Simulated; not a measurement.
Ti2CHO2:
```yaml
crystal:
  lattice:
    - [3.03847, 0.00000, 0.00000]
    - [-1.51924, 2.63139, 0.00000]
    - [0.00000, 0.00000, 38.00000]
  atoms:
    - { symbol: O, position: [0.33333, 0.66667, 0.42575] }
    - { symbol: Ti, position: [0.66667, 0.33333, 0.45007] }
    - { symbol: C, position: [0.00000, 0.00000, 0.48510] }
    - { symbol: Ti, position: [0.33333, 0.66667, 0.51535] }
    - { symbol: O, position: [0.66667, 0.33333, 0.54869] }
    - { symbol: H, position: [0.66667, 0.33333, 0.57425] }
```
Free-standing layer in the xy plane with vacuum along z and no interaction between images.

Relaxed with PBE.

Q: All from DFT-PBE with PAW potentials, unless another level is named. Give the electronic character.

A: metallic.

Q: Next, the work function?

A: 2.02 eV on the upper side (OH-terminated, larger z), 6.04 eV on the lower side (O-terminated).

Space group P3m1 (Janus MXene-type). The layer was typed in or built on a layer type; whether it exists free-standing was not checked. The cell was relaxed with PBE under the symmetry of its start; whether a distortion lowers the energy is not shown. The workflow began spin-polarised and lost its moments. The compound may be a true metal, but semilocal functionals without U, or a wrong spin order, can also close a gap.

Potentials: the later of the program's two PAW sets.
